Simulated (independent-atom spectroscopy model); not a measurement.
Model calculation of the angle-resolved photoelectron peak ratio of a uniform film on a substrate, with effective attenuation lengths from TPP-2M inelastic mean free paths (nominal band gaps) corrected for elastic scattering by the single-scattering albedo, Dirac-Hartree-Slater cross sections, magic-angle geometry in the dipole approximation. Angles are from the surface normal. Film Rh (12.05 g/cm³) on SiC (3.21 g/cm³), photon energy 1486.7 eV, peaks Rh 3d5/2 (film) and C 1s (substrate).

Attenuation lengths: 1.22 nm for the film peak in the film, 1.24 nm for the substrate peak in the film and 2.32 nm in the substrate.

Q: The model is R = R∞·[1 − exp(−d/(L_f cos θ))]/exp(−d/(L_s cos θ)), with L_f and L_s the lengths of the film and substrate peaks in the film, and R∞ = 6.387 the ratio of the two bulk signals. How thick is the film?

```csv
emission angle (°),film/substrate ratio
0,16.9
10,17.4
20,18.9
30,22.0
40,28.1
45,33.3
50,41.2
55,54.2
```

A: d = 1.6 nm. At normal emission 1 − exp(−d/L_f) = 0.730 and exp(−d/L_s) = 0.276, which gives R ≈ 16.9.
